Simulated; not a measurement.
The relaxed structure here is a generated cell of GeS: the first start was made by a random draw of sites in a space group, and the end was not matched to a known phase here, so it may be hypothetical.

The end point of a relaxation of GeS. Space group P6₃/mmc (No. 194), NiAs type. These are PBE (plane waves to 420 eV, PAW, scalar-relativistic) values and carry that method's errors.

```xyz
4
Lattice="3.7709 0.0000 0.0000 -1.8855 3.2657 0.0000 0.0000 0.0000 6.7170" Properties=species:S:1:pos:R:3 pbc="T T T"
Ge     0.0000     0.0000     3.3585
Ge     0.0000     0.0000     0.0000
S      1.8855     1.0886     1.6793
S      0.0000     2.1771     5.0378
```

For GeS, the volume per atom comes out as 20.68 Å³, the density is 4.20 g/cm³ and the band gap is zero (metallic). The density of states at the Fermi level is about 0.090 states/eV/atom (0.05 eV Fermi–Dirac broadening, 14×14×7 k-mesh), the shortest distances is Ge–S 2.75 Å; Ge–Ge 3.36 Å and the k-mesh is 14×14×7.

Band energies at high-symmetry points (eV from the Fermi level; labels of this space group; no spin-orbit coupling), from −5 eV up to 1.6 eV:

| point | energies |
|---|---|
| Γ | -3.25 -2.54 -2.54 -2.24 -2.24 0.00 0.76 |
| M | -4.09 -2.47 -2.19 -1.15 -0.11 0.83 |
| K | -4.89 -4.89 -4.69 -4.69 0.34 |
| A | -2.38 -2.38 -2.38 -2.38 -1.64 -1.64 |
| L | -4.27 -4.27 -3.49 -3.49 -3.47 -3.47 |
| H | -2.95 -2.95 -2.67 -2.67 -0.17 -0.17 |

No spin polarisation in the result.

The run could not lose the symmetry of its start: the end is stationary, and may be a saddle point rather than a minimum.
